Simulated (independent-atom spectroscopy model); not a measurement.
# X-ray reflectivity of WS₂ / MgO

Model calculation of the specular X-ray reflectivity by Parratt recursion with Névot-Croce roughness and Henke factors; no beam divergence or background; θ is the grazing angle of incidence, not 2θ. Photon energy 8047.8 eV; layers from the top.

| layer | density (g/cm³) | thickness (nm) | roughness of its top (nm) |
| --- | --- | --- | --- |
| WS₂ | 6.66 | 19.3 | 0.49 |
| MgO | 3.58 | substrate | 0.99 |

(θ (°), log₁₀ R): (0.100, -0.02), (0.150, -0.03), (0.200, -0.04), (0.250, -0.07), (0.300, -0.13), (0.350, -0.37), (0.400, -1.27), (0.450, -1.32), (0.500, -1.48), (0.550, -2.06), (0.600, -2.22), (0.650, -2.11), (0.700, -2.32), (0.750, -2.76), (0.800, -2.83), (0.850, -2.73), (0.900, -2.88), (0.950, -3.21), (1.000, -3.35), (1.050, -3.27), (1.100, -3.34), (1.150, -3.57), (1.200, -3.76), (1.250, -3.75), (1.300, -3.77), (1.350, -3.92), (1.400, -4.11), (1.450, -4.17), (1.500, -4.19), (1.550, -4.28), (1.600, -4.43), (1.650, -4.54), (1.700, -4.58), (1.750, -4.64), (1.800, -4.75), (1.850, -4.87), (1.900, -4.94), (1.950, -5.01), (2.000, -5.09), (2.050, -5.20)

The reflectivity stays below one half from 0.35° on. Away from its ends the grid shows 3 minima deeper than 0.02 in log₁₀ R, and log₁₀ R is -5.2 at 2.05°.
